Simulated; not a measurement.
## MnO2: a first pass over candidate cells

Computed with DFT PBE, scalar-relativistic, plane waves, PAW. The screen uses 420 eV, coarse Γ-centred meshes (up to 0.6 Å⁻¹ on the start cell), Gaussian smearing of 0.15 eV, tolerances of 0.08 eV/Å and 0.8 GPa and 16 steps at most, with the symmetry of each start kept. Magnetic atoms start with parallel moments. Energies are free energies per atom, good to about 0.1 eV/atom between metallic cells, end volumes are rough, and groups of ends are read at 0.1 Å.

The candidates are structure types from databases with the species swapped and random cells on Wyckoff sites, with guessed sizes. Not shown: 9 further candidates, unfinished, in doubt or set aside.

```csv
#,made from,sites,V start (Å³/atom)
1,ScIn2 cell (Cmmm),"Mn 4j; O 4i, 2d, 2b",10.1
2,random sites (P4_2/mmc),"Mn 2c; O 2d, 2b",10.6
3,random sites (P6/mmm),"Mn 2e; O 3f, 1a",12.1
4,EuGa2 cell (P6/mmm),Mn 1a; O 2d,11.3
5,Tl2Pt cell (I4/mcm),Mn 4a; O 8h,8.4
6,random sites (P-1),"Mn 1c; O 1b, 1g",10.5
7,MgCl2 cell (R-3m),Mn 3a; O 6c,9.1
8,random sites (I4/mmm),Mn 4d; O 8h,11.2
9,DyNi2 cell (Fd-3m),Mn 8a; O 16d,10.4
10,random sites (P6_3mc),"Mn 2a; O 2a, 2b",12.5
11,CaCl2 cell (P4_2/mnm),Mn 2a; O 4f,10.9
12,HfSe2 cell (P-3m1),Mn 1a; O 2d,10.7
13,random sites (P-6m2),Mn 1a; O 2i,12.4
14,random sites (I4/mmm),"Mn 2b, 2a; O 8h",10.0
15,TiGe2 cell (Fddd),Mn 8a; O 16g,9.4
16,CeH2 cell (Fm-3m),Mn 4a; O 8c,9.8
17,random sites (P4mm),"Mn 1b; O 1b, 1b",10.0
18,random sites (Cmcm),Mn 4a; O 8f,10.2
19,SrO2 cell (I4/mmm),Mn 2a; O 4e,8.8
20,random sites (Immm),Mn 2d; O 4h,10.8
21,KO2 cell (I4/mmm),Mn 2b; O 4e,10.4
22,random sites (P6/mmm),Mn 1a; O 2c,11.5
```

Question: Which candidates end lowest after the short relaxation, and how do the others rank?

Answer: The lowest end has space group P4_2/mnm (No. 136) and 9.5 Å³/atom; only candidate 11 reaches it. The lowest start before relaxing, candidate 11, is that one. 3 other ends lie within 0.1 eV/atom of it, so the top isn't resolved yet.

```csv
#,E start (eV/atom),E end (eV/atom),end group,V end (Å³/atom),finished,same end as
11,0.12,0.00,P4_2/mnm,9.5,yes,-
7,0.22,0.00,R-3m,12.0,yes,-
12,0.19,0.00,P-3m1,12.1,yes,-
18,1.97,0.03,P6_3/mmc,11.5,stopped early,-
10,1.62,0.38,P6_3/mmc,11.4,yes,-
20,0.99,0.43,Immm,9.2,yes,-
16,0.47,0.44,Fm-3m,9.1,yes,-
14,0.69,0.56,P4/mmm,11.5,yes,-
15,1.46,0.64,Fddd,9.5,stopped early,-
6,1.64,0.66,P-1,9.0,stopped early,-
8,1.37,0.89,P4/mmm,9.3,yes,-
5,1.61,0.92,I4/mcm,8.8,yes,-
1,1.75,1.14,Cmmm,9.0,stopped early,-
22,1.32,1.14,P6/mmm,14.9,yes,-
13,2.20,1.24,P-6m2,16.2,yes,-
21,3.24,1.30,I4/mmm,12.4,yes,-
19,2.40,1.30,I4/mmm,12.3,yes,21
2,1.71,1.38,P4_2/mmc,11.3,yes,-
4,2.18,1.82,P6/mmm,10.0,yes,-
17,2.86,1.84,P4/mmm,10.5,stopped early,-
9,2.43,2.43,Fd-3m,10.3,yes,-
3,3.90,2.92,P6/mmm,17.6,yes,-
```

Energies count from the lowest end; groups are read at 0.1 Å. Cells stopped early, at the step cap or the time limit, are upper bounds. Ends are matched loosely, so a merged end can be a slightly distorted copy, and ends listed apart can be strained forms of one structure.

Weakly bound directions are ill-defined at this level, which has no dispersion term (R-3m, P-3m1), and this can change margins and order among such cells. No Hubbard U is applied to the 3d shell of Mn. Other magnetic orders may lie lower. The runs shown took about 18 CPU minutes on Arm Neoverse V1, a shared host. Some structure types and database cells were kept out of the candidates from the start, so a known form may be missing.
